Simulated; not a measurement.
Relaxed-ion elastic tensor of GaP (rock salt, Fm-3m) in GPa (Voigt order), PBEsol (plane waves, PAW); density 5.08 g/cm³, 16.46 Å³ per atom.

```
      1     2     3     4     5     6
-  ----  ----  ----  ----  ----  ----
1   188  55.4  55.4   0.0   0.0   0.0
2  55.4   188  55.4   0.0   0.0   0.0
3  55.4  55.4   188   0.0   0.0   0.0
4   0.0   0.0   0.0  23.1   0.0   0.0
5   0.0   0.0   0.0   0.0  23.1   0.0
6   0.0   0.0   0.0   0.0   0.0  23.1
```

Is the crystal mechanically stable?

Yes: the smallest eigenvalue of C is 23.1 GPa.

Work out the Voigt, Reuss and Hill averages.

K_V = 99.7, K_R = 99.7, K_H = 99.7; G_V = 40.4, G_R = 31.3, G_H = 35.9 GPa.

Give Young's modulus, Poisson's ratio, Pugh's ratio and the universal anisotropy index.

E = 9KG/(3K + G) = 96.0 GPa; ν = 0.34; K/G = 2.78 (ductile by the Pugh limit of 1.75); A_U = 5G_V/G_R + K_V/K_R − 6 = 1.47.

Estimate the sound speeds and the Debye temperature.

v_l = √((K + 4G/3)/ρ) = 5390 m/s, v_t = √(G/ρ) = 2660 m/s, mean 2980 m/s; Θ = (h/k)(3n/4πV)^(1/3) v_m = 349 K.

Give the Zener ratio and Young's modulus along [100], [110] and [111].

A = 2C44/(C11 − C12) = 0.35; 1/E = S11 − 2(S11 − S12 − S44/2)Γ with Γ = 0, 1/4, 1/3 gives 163, 75.8, 64.3 GPa.

The start of the workflow was typed in or built on a structure type; neither database checked (COD, Materials Project) lists it. It is not the phase usual at ambient conditions (space group No. 216). The PBEsol relaxation kept the symmetry of its start; of distortions, only those at the zone centre were tested. As this level gives no gap, shear constants depend on the k-mesh and smearing (Fermi–Dirac, 0.1 eV here). Scalar-relativistic: spin–orbit coupling is off unless named, which matters more the heavier the elements.

Potentials: the earlier of the program's two PAW sets. The files were generated under PBE; for other functionals the program regenerates the frozen cores, and for LDA and PBEsol the local potential too.
